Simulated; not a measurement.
KNbO$_{3}$ (R3m) was relaxed and computed twice (plane waves, PAW), once with PBE and once with PBEsol.

```
                                                                                            run 1                                                                       run 2
------------------------------------  -----------------------------------------------------------  --------------------------------------------------------------------------
cell                                  a = b = 5.7369 Å, c = 7.0642 Å, α = β = 90.00°, γ = 120.00°  a = 5.658 Å, b = 5.658 Å, c = 6.949 Å, α = 90.00°, β = 90.00°, γ = 120.00°
gap (eV)                                                                                     2.49                                                                        2.17
ΔH_f (eV/atom)                                                                              -2.51                                                                       -2.56
B₀ by P(V) fit (GPa)                                                                          100                                                                         132
ε∞                                                                                           5.10                                                                        5.53
ε0                                                                                           27.4                                                                        44.3
highest Γ mode, no LO–TO term (cm⁻¹)                                                          587                                                                         568
```

### Question
Which run used which functional?

### Answer
Run 1 is PBE, run 2 is PBEsol.

Not the usual ambient phase: KNbO3, R3m (K on 3a, Nb on 3a, O on 9b). All cells were relaxed under the symmetry of their starts (and spin orders); stability against distortions was not tested throughout. Rows with no word on spin ran without spin polarisation. Spin–orbit coupling is left out wherever it is not named.

Potentials: the later of the program's two PAW sets.

The program is a plane-wave DFT code.

Formation energies count from the lowest solids of the elements computed at the same level, not from gases.
